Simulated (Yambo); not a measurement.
```
CELL_PARAMETERS angstrom
      3.28659     0.00000     0.00000
     -1.64329     2.84627     0.00000
      0.00000     0.00000    16.30000
ATOMIC_POSITIONS crystal
  Se 0.33333 0.66667 0.89661
  Se 0.33333 0.66667 0.10339
  W  0.66667 0.33333 0.00000
```

Response from Yambo on norm-conserving PBE (stringent potentials; Quantum ESPRESSO, 104 Ry, no spin-orbit coupling) bands: 24×24×1 mesh, 59 bands, 2 Ry local-field block, 0.2 eV broadening.

### Question
Give the static in-plane polarisability without and with local fields.

### Answer
```csv
field along,"α(0), independent particles (Å)","α(0), RPA with local fields (Å)",screening length 2πα (Å)
x,7.52,7.13,44.8
```
Electronic (clamped-ion) response only. Spin-orbit coupling, left out here, changes gap and response of such heavy elements. Convergence of the RPA response with its 24×24×1 mesh was not tested.

Geometry relaxed with PBE+D3(BJ).
